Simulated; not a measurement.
EuHg$_{2}$:
```
EuHg2
1.0
    5.00628     0.00000     0.00000
   -2.50314     4.33557     0.00000
    0.00000     0.00000     3.68582
Eu Hg
1 2
Direct
  0.00000   0.00000   0.00000
  0.33333   0.66667   0.50000
  0.66667   0.33333   0.50000
```
Starting moments (μB, in the order of the atoms Eu Hg Hg): 7.2 0.0 0.0.

Relaxed with r²SCAN.

Q: Which orbitals make up the states near the Fermi level in plane-wave PAW r²SCAN?

A: Within 0.5 eV of the Fermi level: Eu 4f 79 %, Eu 5d 10 %, outside the projected shells 7 %. Projections are on Löwdin-orthogonalised atomic valence shells; empty p or d shells of many metals are not among them.

Q: Tabulate the density of states.

A: States/eV per cell of 3 atoms, in 0.25 eV bins, energy from the Fermi level.

```tsv
E (eV)	total	Hg 5d	Eu 5d	Eu 4f
-7.85	8.95	8.60	0.10	0.01
-7.60	8.11	7.26	0.16	0.01
-7.35	10.78	10.18	0.15	0.01
-7.10	15.73	15.34	0.12	0.01
-6.85	5.02	4.65	0.04	0.00
-6.60	3.14	2.75	0.03	0.00
-6.35	0.70	0.28	0.03	0.00
-6.10	0.72	0.22	0.05	0.00
-5.85	0.89	0.24	0.08	0.00
-5.60	1.17	0.30	0.13	0.00
-5.35	1.13	0.25	0.18	0.00
-5.10	1.08	0.20	0.24	0.00
-4.85	1.06	0.16	0.27	0.00
-4.60	0.68	0.08	0.17	0.00
-4.35	0.63	0.06	0.17	0.00
-4.10	0.68	0.06	0.19	0.00
-3.85	0.68	0.05	0.20	0.01
-3.60	0.67	0.05	0.19	0.01
-3.35	0.62	0.04	0.17	0.01
-3.10	0.54	0.03	0.16	0.01
-2.85	0.47	0.03	0.15	0.01
-2.60	0.47	0.02	0.15	0.01
-2.35	0.50	0.02	0.16	0.01
-2.10	0.57	0.02	0.18	0.02
-1.85	0.57	0.02	0.17	0.02
-1.60	0.67	0.02	0.19	0.04
-1.35	0.82	0.02	0.23	0.07
-1.10	1.27	0.03	0.40	0.17
-0.85	1.98	0.03	0.64	0.50
-0.60	4.54	0.02	0.62	3.13
-0.35	24.48	0.06	0.85	22.65
-0.10	2.79	0.03	0.92	0.92
0.15	1.63	0.02	0.74	0.19
0.40	1.37	0.03	0.73	0.08
0.65	1.61	0.04	1.01	0.05
0.90	1.65	0.04	1.09	0.04
1.15	1.36	0.03	0.89	0.03
1.40	1.43	0.04	0.93	0.02
1.65	1.80	0.05	1.19	0.02
1.90	1.25	0.03	0.81	0.02
2.15	1.29	0.03	0.80	0.02
2.40	1.38	0.03	0.86	0.02
2.65	1.69	0.03	1.07	0.02
2.90	2.21	0.04	1.44	0.03
3.15	2.90	0.05	1.73	0.04
3.40	3.01	0.05	1.70	0.07
3.65	3.07	0.04	1.82	0.09
3.90	2.69	0.03	1.51	0.08
4.15	2.65	0.03	1.45	0.12
4.40	2.49	0.02	1.34	0.16
4.65	2.36	0.02	1.13	0.23
4.90	3.02	0.02	1.24	0.29
```

Space group P6/mmm. The workflow started from an entry of the Crystallography Open Database (COD). Whether it is the stable phase at ambient conditions was not checked. The r²SCAN relaxation kept the symmetry of its start; its stability against distortions is not shown here. Spin order of the final state: ferromagnetic, the only order run, not a proven ground state. The cell computed holds one magnetic atom, so no antiferromagnetic order was within reach. Caveat: open 4f shells can settle in a state that is not the lowest. Other orbital occupations within this spin state were not tried. No Hubbard U is applied. Scalar-relativistic: spin–orbit coupling is off unless named, which matters more the heavier the elements.

Potentials: the later of the program's two PAW sets.
